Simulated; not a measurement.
# AcS (WC-type structure)

Computed with an electronic-structure code (plane waves, PAW, 600 eV cutoff): PBE, scalar-relativistic, no spin polarisation, 10×10×8 k-mesh, Gaussian smearing of 0.05 eV. The datasets are the program's generated set soft_2.

```
Ac S
1.0
     4.09666    0.00000    0.00000
    -2.04833    3.54781    0.00000
     0.00000    0.00000    3.98968
Ac S
1 1
Direct
  0.00000 0.00000 0.00000
  0.66667 0.33333 0.50000
```

The cell came from substitution into a structure type; whether the compound takes it is for experiment to say.

Cell and atoms are those of this level's equilibrium.

Path: Γ–M–K–Γ–A–L–H–A | L–M | H–K, with Γ = (0.000, 0.000, 0.000), M = (0.500, 0.000, 0.000), K = (0.333, 0.333, 0.000), A = (0.000, 0.000, 0.500), L = (0.500, 0.000, 0.500), H = (0.333, 0.333, 0.500) in reciprocal vectors of the calculation's cell.

Question: Is it a metal or an insulator, and if it has a gap, where are the band edges on this path?

Answer: A metal: bands cross the Fermi level.

Levels between -4 and 4 eV from the Fermi level at the path's named points:
```tsv
point	below E_F (eV)	above E_F (eV)
Γ	-3.50 -3.50 -2.92 -1.51	0.03 2.65 2.65 3.73 3.77 3.77
M	-3.96 -3.10 -1.04	2.86 3.05 3.16 3.25 3.86
K	-3.77	0.61 1.52 1.59 1.69
A	-3.48 -3.48	1.12 1.12 1.27 2.29 2.29 3.44
L		0.71 2.28 3.87
H	-2.92	1.19 2.48 3.26 3.57
```

The calculation's cell holds 27 valence electrons, an odd number. Without magnetic order each band takes two, so one stays part-filled and the crystal must be a metal. A formal count (Ac³⁺, S²⁻) leaves 1 electron a formula unit beyond the anions' closed shells. It goes into the bands above the anion p states, which fits the metal found.

Scalar-relativistic only: spin–orbit splittings of the heavy atoms' levels are missing. Spin polarisation wasn't tried.

The PBE single point behind this (2 atoms in its input) needed 77 s on 2 threads (processor not recorded). Launch command: `dft run input.yaml --threads 2 --pin off --max-ram 2662MiB --backend cpu --events-out ev --progress --plain --runs-dir out`. The program was a development build.
